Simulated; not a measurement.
Input file for the program:

Input:
```yaml
crystal:
  lattice:
    - [-1.6963647667, 1.7155415691, 5.3521537369]
    - [1.6963647667, -1.7155415691, 5.3521537369]
    - [1.6963647667, 1.7155415691, -5.3521537369]
  atoms:
    - { symbol: Li, position: [0.5, 0.5, 0.0] }
    - { symbol: Mg, position: [0.8412496855, 0.8412496855, 0.0] }
    - { symbol: Mg, position: [0.1587503145, 0.1587503145, 0.0] }
kpoints:
  mp_grid: { grid: [17, 17, 17] }
hamiltonian:
  xc: r2scan
  pseudopotentials: { kind: paw }
scf:
  occupations: { method: gaussian, width: 0.1 }
relax:
  f_tol: 0.01
  max_steps: 60
  cell: { stress_tol: 0.008 }
output: { eigenvalues: true }
```

Output (shortened):

```
basis.fft_grid_basis auto: the FFT boxes are laid along the combinations [[1, 0, 1], [0, 1, 1], [0, 0, 1]] of the cell's own vectors, 3.431, 3.393 and 5.871 Å …
Pseudopotential: Li, paw, valence charge 3
Pseudopotential: Mg, paw, valence charge 10
Functional definition: r2SCAN
Crystal: 3 atoms, lattice volume = 62.303 Å³
Basis set: ecut = 500 eV, 1591 PW (Γ), FFT grids on a1+a3, a2+a3, a3, exchange–correlation on 108×100×180 points (64 copies of the dense FFT grid, shifted against one another)
Bands: 16, of which v1, the nominal top of the filled ones, is band 12 counted from 1 (11 counted from 0)
Symmetry: 8 space group operations
Space group: Immm (ITA 71), of the structure as read, at distance tolerance 4.0e-5 Å
k-points: 729 of 4913
SCF 1 converged in 7 iterations: F = -4058.115370 eV  dr2 = 2.30e-9
relax step   1: F+E_penalty+E_count = -4058.11536985 eV  Δ(F+E_penalty+E_count) = +0.000e0 eV  max|allowed force component| = 1.749e-3 eV/Å  Δτ_max = 0.0000 Å  P = -0.035 GPa  Ω = 62.303 Å³  (7 SCF iters, dr2 threshold 1.00e-7 eV, accepted)
Crystal: 3 atoms, lattice volume = 62.223 Å³
Basis set: ecut = 500 eV, 1587 PW (Γ), FFT grids on a1+a3, a2+a3, a3, exchange–correlation on 108×100×180 points (64 copies of the dense FFT grid, shifted against one another)
SCF 2 converged in 4 iterations: F = -4058.116351 eV  dr2 = 6.68e-8
relax step   2: F+E_penalty+E_count = -4058.11635149 eV  Δ(F+E_penalty+E_count) = -9.816e-4 eV  max|allowed force component| = 6.749e-4 eV/Å  Δτ_max = 0.0006 Å  P = +0.004 GPa  Ω = 62.223 Å³  energy of the carried Pulay correction = +1.274e-5 eV  (4 SCF …
Crystal: 3 atoms, lattice volume = 62.255 Å³
Basis set: ecut = 500 eV, 1583 PW (Γ), FFT grids on a1+a3, a2+a3, a3, exchange–correlation on 108×100×180 points (64 copies of the dense FFT grid, shifted against one another)
SCF 3 converged in 5 iterations: F = -4058.116685 eV  dr2 = 2.66e-8
relax step   3: F+E_penalty+E_count = -4058.11668466 eV  Δ(F+E_penalty+E_count) = -3.332e-4 eV  max|allowed force component| = 1.929e-2 eV/Å  Δτ_max = 0.0056 Å  P = +0.038 GPa  Ω = 62.255 Å³  energy of the carried Pulay correction = +1.280e-5 eV  (5 SCF …
Crystal: 3 atoms, lattice volume = 62.383 Å³
Basis set: ecut = 500 eV, 1575 PW (Γ), FFT grids on a1+a3, a2+a3, a3, exchange–correlation on 108×100×180 points (64 copies of the dense FFT grid, shifted against one another)
SCF 4 converged in 5 iterations: F = -4058.116900 eV  dr2 = 2.28e-7
relax step   4: F+E_penalty+E_count = -4058.11689987 eV  Δ(F+E_penalty+E_count) = -2.152e-4 eV  max|allowed force component| = 5.637e-2 eV/Å  Δτ_max = 0.0169 Å  P = -0.108 GPa  Ω = 62.383 Å³  energy of the carried Pulay correction = -8.106e-6 eV  (5 SCF …
Crystal: 3 atoms, lattice volume = 62.252 Å³
SCF 5 converged in 5 iterations: F = -4058.117638 eV  dr2 = 5.98e-8
relax step   5: F+E_penalty+E_count = -4058.11763753 eV  Δ(F+E_penalty+E_count) = -7.377e-4 eV  max|allowed force component| = 2.175e-3 eV/Å  Δτ_max = 0.0116 Å  P = +0.003 GPa  Ω = 62.252 Å³  energy of the carried Pulay correction = +1.131e-5 eV  (5 SCF …
Crystal: 3 atoms, lattice volume = 62.252 Å³
Basis set: ecut = 500 eV, 1575 PW (Γ), FFT grids on a1+a3, a2+a3, a3, exchange–correlation on 108×108×180 points (64 copies of the dense FFT grid, shifted against one another)
SCF 6 converged in 7 iterations: F = -4058.117625 eV  dr2 = 4.33e-13
relax step   6: F+E_penalty+E_count = -4058.11762497 eV  Δ(F+E_penalty+E_count) = +1.256e-5 eV  max|allowed force component| = 2.116e-3 eV/Å  Δτ_max = 0.0000 Å  P = +0.003 GPa  Ω = 62.252 Å³  stress off target by 4.31e-3 GPa  SCF on the basis re-selected at …
SCF converged after 7 iterations
Free energy (F): -4058.117625 eV
Harris-Foulkes:  -4058.117625 eV  (|F-HF|=0.00e0)
Internal energy: -4058.112889 eV  (E = F + TS)
E sigma→0 (E₀):  -4058.115257 eV
Entropy (-TS):   -0.004736 eV (-1.579 meV/atom)
Fermi energy:    4.529738 eV
--- Per-component energies (eV) ---
  E_band       = -847.050396
  E_kinetic    = 170.267587
  E_local      = -3505.826541  (includes V_loc(G=0)·N_el)
  E_nonlocal   = 158.520342
  E_hartree    = 1258.759433
  E_xc         = -62.701917
  E_vxc        = -90.722204  (∫ρ·V_xc dr)
  E_paw        = -614.371235  (= ΣΔE_a)
  E_vpaw       = -102.622526  (= ΣTr[D̂ρ^β])
  E_aug_tail   = -0.000106  (compensation charges beyond the density's cutoff)
  E_vtau       = 5.814184  (kinetic-family band-sum trace: ∫τ·v_τ [+ j·A + Jᵃ·Aᵃ] dr)
  E_ewald      = -1462.708036
  E_core_change = -0.052416  (= ΣΔE_core)
  E_smearing   = -0.004736  (= −TS)
  E_closure    =  0.000000  (closes the sum)
  Σ components = -4058.117625   (vs F -4058.117625, Δ=0.00e0)
--- Forces (eV/Å), atoms counted from 1 ---
  atom   1  Li     0.00000000     0.00000000     0.00000000
  atom   2  Mg     0.00000000     0.00000000    -0.00211608
  atom   3  Mg     0.00000000     0.00000000     0.00211608
  max |Σ_I F_I| component: 0.00e0 eV/Å
--- Stress (GPa, compression-positive) ---
        0.004314       0.000000       0.000000
        0.000000       0.001737       0.000000
        0.000000       0.000000       0.003329
  P = ⅓ Tr σ = 0.0031 GPa (0.031 kbar)
--- Band table (eV; the first three rows and the last of 729) ---
  k-point 0: bands = ["-74.3343", "-74.3311", "-43.1641", "-39.4388", "-39.4324", "-39.4323", "-39.4210", "-39.4209", "-39.4176", "-2.0683", "3.2442", "3.6603", "10.9234", "10.9278", "10.9747", "11.2076"]
  k-point 1: bands = ["-74.3343", "-74.3311", "-43.1640", "-39.4388", "-39.4327", "-39.4325", "-39.4213", "-39.4211", "-39.4175", "-1.9794", "3.3328", "3.7241", "9.7018", "9.9827", "10.7071", "10.7480"]
  k-point 2: bands = ["-74.3340", "-74.3312", "-43.1636", "-39.4389", "-39.4335", "-39.4327", "-39.4224", "-39.4215", "-39.4172", "-1.7132", "3.5963", "3.9144", "8.4931", "8.7808", "9.7660", "10.3235"]
  k-point 728: bands = ["-74.3340", "-74.3313", "-43.1640", "-39.4334", "-39.4332", "-39.4327", "-39.4229", "-39.4206", "-39.4206", "-1.1710", "0.0330", "8.6692", "9.4505", "9.8120", "9.9636", "11.0713"]
--- Relaxed structure (5 steps of the walk, 5 accepted, 1 SCFs on fresh bases) ---
  F+E_penalty+E_count = -4058.11762497 eV   max|allowed force component| = 2.116e-3 eV/Å   (the final SCF, on the basis selected at the relaxed cell)
  cell:  # Å, volume = 62.2516 Å³
    - [-1.7225307827215757, 1.7228339576152845, 5.244206936260273]
    - [1.7225307827215757, -1.7228339576152845, 5.244206936260273]
    - [1.7225307827215757, 1.7228339576152845, -5.244206936260273]
  atoms:
    - { symbol: Li, position: [0.5, 0.5, -1.3725428147374944e-18] }
    - { symbol: Mg, position: [0.8412823895172662, 0.8412823895172662, -2.303728387853029e-18] }
    - { symbol: Mg, position: [0.1587176104827339, 0.1587176104827339, -4.413572416219599e-19] }
```

Cost: about 6 core-minutes (a rough figure) on shared cores.

Space group of the relaxed cell: I4/mmm, within a small tolerance; the start was orthorhombic (Immm). The workflow started from a Materials Project entry (that database holds measured and hypothetical structures alike); the Crystallography Open Database copy checked does not list it. Whether it is the stable phase at ambient conditions was not checked. The r²SCAN relaxation kept the symmetry operations of its start and brought the two short axes to nearly the same length, which makes the cell tetragonal; its stability against distortions is not shown here.

Potentials: the later of the program's two PAW sets.

The program is a plane-wave DFT code.
